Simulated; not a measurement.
Ga2OS2:
```xyz
5
Lattice="3.4097 0.0000 0.0000 -1.7048 2.9529 0.0000 0.0000 0.0000 38.0000" Properties=species:S:1:pos:R:3 pbc="T T F"
O      0.0000     1.9686    16.1974
Ga     1.7048     0.9843    16.7112
S      1.7048     0.9843    18.9781
Ga     0.0000     0.0000    20.5324
S      0.0000     1.9686    21.8026
```
Free-standing layer in the xy plane with vacuum along z and no interaction between images.

Relaxed with PBE.

Task: All from the unnamed program at the PBE level (PAW), unless another level is named. Give the highest zone-centre frequency.

Result: 388 cm⁻¹.

Task: Give the dynamical stability at Γ.

Result: no clearly imaginary mode.

Space group P3m1 (polar In2Se3 (zinc-blende-like, planes O-Ga-S-Ga-S)-type). The layer was typed in or built on a layer type; whether it exists free-standing was not checked. The cell was relaxed with PBE under the symmetry of its start. As this level gives no gap, phonon frequencies hold no LO–TO term and depend on the k-mesh and smearing (Fermi–Dirac, 0.1 eV here).

Potentials: the later of the program's two PAW sets.
